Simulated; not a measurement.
A starting guess for TaAs:

```
CELL_PARAMETERS angstrom
      3.53971     0.00000     0.00000
     -1.76986     3.06548     0.00000
      0.00000     0.00000     3.45458
ATOMIC_POSITIONS crystal
  Ta 0.00000 0.00000 0.00000
  As 0.66667 0.33333 0.50000
```

### Question
What pressure does plane-wave PAW PBE find here?

### Answer
-8.6 GPa.

### Question
Cell and atoms are relaxed under the start's symmetry. What changes?

### Answer
The volume shrinks by 6.1 % and the energy changes by -38 meV/atom; space group P-6m2. Structure at the end of this first relaxation, on a coarse k-mesh:
```
CELL_PARAMETERS angstrom
      3.41587     0.00000     0.00000
     -1.70794     2.95823     0.00000
      0.00000     0.00000     3.48157
ATOMIC_POSITIONS crystal
  Ta 0.00000 0.00000 0.00000
  As 0.66667 0.33333 0.50000
```

The cell is a constructed one: a structure type filled with these elements; neither database checked (COD, Materials Project) lists it. It is not the phase usual at ambient conditions (space group No. 109). Symmetry was held in the PBE relaxation; whether a distortion lowers the energy is not shown. No spin polarisation was allowed. Spin–orbit coupling is left out wherever it is not named.

Potentials: the later of the program's two PAW sets.
